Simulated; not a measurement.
MoGeN$_{4}$Si:
```xyz
7
Lattice="2.9389 0.0000 0.0000 -1.4695 2.5452 0.0000 0.0000 0.0000 41.0000" Properties=species:S:1:pos:R:3 pbc="T T F"
N      1.4695     0.8484    16.9308
Si     0.0000     0.0000    17.4072
N      0.0000     0.0000    19.1432
Mo     0.0000     1.6968    20.3715
N      0.0000     0.0000    21.5960
Ge     0.0000     0.0000    23.4441
N      1.4695     0.8484    24.0692
```
Free-standing layer in the xy plane with vacuum along z and no interaction between images.

In-plane strain on the r²SCAN+D4-relaxed layer, atoms relaxed; plane-wave PAW r²SCAN+D4. Band edges on the k-mesh, from the upper vacuum level. Strained cells keep their symmetry and size, so buckling under compression is not allowed; words on stability below refer to the unstrained layer.

```
strain x / y (%)  ΔE (meV/atom)  tension xx (N/m)  tension yy (N/m)  thickness (Å)  VBM (eV)  CBM (eV)
----------------  -------------  ----------------  ----------------  -------------  --------  --------
-4 / -4                    79.5            -32.23            -32.23           7.32     -6.45     -3.97
-2 / -2                    19.1            -14.90            -14.90           7.22     -6.06     -4.12
-1 / 0                      1.8             -5.44             -1.62           7.16     -5.82     -4.24
0 / 0                       0.0              0.00              0.00           7.14     -5.75     -4.28
1 / 0                       1.7              5.13              1.57           7.12     -5.69     -4.32
2 / 2                      17.6             12.66             12.66           7.06     -5.55     -4.45
4 / 4                      67.5             23.26             23.26           6.99     -5.44     -4.63
```

Space group P3m1 (Janus MA2Z4-type). The layer was typed in or built on a layer type; whether it exists free-standing was not checked. The r²SCAN+D4 relaxation kept the symmetry of its start; its stability against distortions is not shown here. No spin polarisation was allowed. Scalar-relativistic: spin–orbit coupling is off unless named, which matters more the heavier the elements.

Potentials: the later of the program's two PAW sets.

Edges and masses are those of Kohn–Sham bands, whose gap is no quasiparticle gap.
